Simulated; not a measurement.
TaGa$_{3}$ (Cu3Au type), relaxed with r²SCAN (plane waves, PAW): a = b = c = 3.989 Å, α = β = γ = 90.00°.

| Quantity | Value |
|---|---|
| ΔH_f (eV/atom) | 0.03 |
| B₀ by P(V) fit (GPa) | 125 |

Problem. The same phase is relaxed and computed with PBEsol in the same code. What are the cell and these values now?

Solution. a = 3.977 Å, b = 3.977 Å, c = 3.977 Å, α = 90.00°, β = 90.00°, γ = 90.00°.

- ΔH_f (eV/atom) = -0.03
- B₀ by P(V) fit (GPa) = 126

Constructed cells (a structure type filled with these elements, in neither database checked): TaGa3, Cu3Au type. Unstable at this level: TaGa3, Cu3Au type with r²SCAN; TaGa3, Cu3Au type with PBEsol. All cells were relaxed under the symmetry of their starts (and spin orders); stability against distortions was not tested throughout. Rows with no word on spin ran without spin polarisation. Scalar-relativistic: spin–orbit coupling is off unless named, which matters more the heavier the elements.

Potentials: the earlier of the program's two PAW sets. The files were generated under PBE; for other functionals the program regenerates the frozen cores, and for LDA and PBEsol the local potential too.

The program is a plane-wave DFT code.

Formation energies count from the lowest solids of the elements computed at the same level, not from gases.
